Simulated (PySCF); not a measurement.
**What different calculations give for HBFO+ (SMILES [OH+]=BF)**

```json
[
 {"quantity": "highest occupied level", "value": "-21.57 eV", "level": "M06-2X/def2-TZVPD, PySCF", "conditions": "[1]"},
 {"quantity": "highest occupied level", "value": "-17.90 eV", "level": "PBE/def2-TZVPD, PySCF", "conditions": "[1]"},
 {"quantity": "highest occupied level", "value": "-18.29 eV", "level": "r2SCAN/def2-TZVPD, PySCF", "conditions": "[1]"},
 {"quantity": "mean static polarisability", "value": "13.2 bohr³", "level": "M06-2X/def2-TZVPD, PySCF", "conditions": "[1]"},
 {"quantity": "mean static polarisability", "value": "14.1 bohr³", "level": "PBE/def2-TZVPD, PySCF", "conditions": "[1]"},
 {"quantity": "mean static polarisability", "value": "13.6 bohr³", "level": "r2SCAN/def2-TZVPD, PySCF", "conditions": "[1]"},
 {"quantity": "orbital gap", "value": "15.24 eV", "level": "M06-2X/def2-TZVPD, PySCF", "conditions": "[1]"},
 {"quantity": "orbital gap", "value": "9.77 eV", "level": "PBE/def2-TZVPD, PySCF", "conditions": "[1]"},
 {"quantity": "orbital gap", "value": "10.83 eV", "level": "r2SCAN/def2-TZVPD, PySCF", "conditions": "[1]"}
]
```

[1] gas phase, linear F–B–O–H geometry from B3LYP-D3(BJ)/def2-TZVP, which is not a minimum at that level.

Read each number with its level of theory.
